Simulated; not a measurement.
# How far is this GeF2 from the hull?

Computed with DFT PBE, scalar-relativistic, plane waves, PAW. Settings: cutoff 420 eV, Γ-centred meshes spaced at most about 0.3 Å⁻¹ (2π included), Gaussian smearing. No spin polarisation.

Energies over the elements count from the elements' standard structures at the same level (F₂ as a molecule), with no fitted energy shifts.

These are static total energies at zero pressure. Weakly bound directions are ill-defined at this level, which has no dispersion term (Amm2, P2_12_12_1), and this can change margins and order among such cells.

The competitors are the elements and 5 reference phases of this chemical system (from databases or known types: Ge3F8, Ge5F12, Ge7F16, GeF2, GeF4), relaxed at the same level; other known phases may be missing.

The candidate was reached from: random cell.

```
Ge F
1.0
     5.48721    0.00000    0.00000
     0.00000    3.61073    3.16124
     0.00000   -3.61073    3.16124
Ge F
1 2
Direct
  0.00000 0.53194 0.53194
  0.00000 0.52193 0.15552
  0.00000 0.15552 0.52193
```

**Question.** Is it stable, and against what?

**Answer.** Not the lowest form: another structure of the same formula lies lower. Its formation energy is -1.902 eV/atom. The lowest competing phase at this composition is this:

| phase | space group | source | share of atoms | ΔE_f (eV/atom) |
| --- | --- | --- | --- | --- |
| GeF2 | P2_12_12_1 (No. 19) | COD | 1.0000 | -2.095 |

The candidate lies 193 meV/atom above this phase (192 meV/atom from unrounded values). The candidate matches no cell in the subsets of the Crystallography Open Database and the Materials Project at hand. It is metastable at best. Whether it is a true minimum wasn't tested by phonons.
